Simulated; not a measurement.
AlH3:
Space group R-3c, hexagonal axes (No. 167); a = b = 4.4321 Å, c = 11.7620 Å, α = β = 90.00°, γ = 120.00°

```csv
atom,site,symmetry,x,y,z
Al,6b,-3.,0.0000,0.0000,0.0000
H,18e,.2,0.3725,0.3725,0.2500
```
(The calculation used a cell of 8 atoms; values per cell refer to that cell.)

Relaxed at zero pressure with r²SCAN in a plane-wave PAW code.

Question: The volume is lowered by 9 % and shape and atoms relax at that volume. What pressure results, and how do the axes share the change?

Answer: 4.2 GPa; a -3.9 %, b -3.9 %, c -1.4 %; the energy rises by 9 meV/atom.

Question: The gap sampled on the k-mesh is 3.03 eV before. And after?

Answer: 3.59 eV.

Question: Give the new structure.

Answer: 
Space group R-3c, hexagonal axes (No. 167); a = b = 4.258 Å, c = 11.599 Å, α = β = 90.00°, γ = 120.00°

| atom | site | symmetry | x | y | z |
|---|---|---|---|---|---|
| Al | 6b | -3. | 0.0000 | 0.0000 | 0.0000 |
| H | 18e | .2 | 0.3493 | 0.3493 | 0.2500 |

The phase is kept; no other phase was compared at this pressure.

The first step of the workflow began from a Materials Project structure, measured or hypothetical; the Crystallography Open Database files this formula in space group No. 167, but the cells were not matched. Its standing as an ambient phase is unchecked. The cell was relaxed with r²SCAN under the symmetry of its start; phonons on a q-mesh show no instability.

Potentials: the later of the program's two PAW sets.
